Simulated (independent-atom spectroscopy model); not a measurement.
**X-ray reflectivity of La₂O₃ / GaAs**

Simulated: specular X-ray reflectivity by Parratt recursion with Névot-Croce roughness and Henke factors; no beam divergence or background; θ is the grazing angle of incidence, not 2θ. Photon energy 8047.8 eV; layers from the top.

| layer | density (g/cm³) | thickness (nm) | roughness of its top (nm) |
| --- | --- | --- | --- |
| La₂O₃ | 6.36 | 1.71 | 0.57 |
| GaAs | 5.32 | substrate | 0.57 |

(θ (°), log₁₀ R): (0.100, -0.03), (0.150, -0.04), (0.200, -0.06), (0.250, -0.09), (0.300, -0.18), (0.350, -0.97), (0.400, -1.38), (0.450, -1.68), (0.500, -1.92), (0.550, -2.12), (0.600, -2.29), (0.650, -2.45), (0.700, -2.59), (0.750, -2.72), (0.800, -2.85), (0.850, -2.96), (0.900, -3.07), (0.950, -3.18), (1.000, -3.28), (1.050, -3.38), (1.100, -3.48), (1.150, -3.58), (1.200, -3.67), (1.250, -3.77), (1.300, -3.87), (1.350, -3.97), (1.400, -4.06), (1.450, -4.16), (1.500, -4.26), (1.550, -4.36), (1.600, -4.47), (1.650, -4.57), (1.700, -4.68), (1.750, -4.78), (1.800, -4.89), (1.850, -5.00), (1.900, -5.11), (1.950, -5.23), (2.000, -5.34), (2.050, -5.46)

The reflectivity stays below one half from 0.35° on. Away from its ends the grid shows no minima deeper than 0.02 in log₁₀ R, and log₁₀ R is -5.5 at 2.05°.
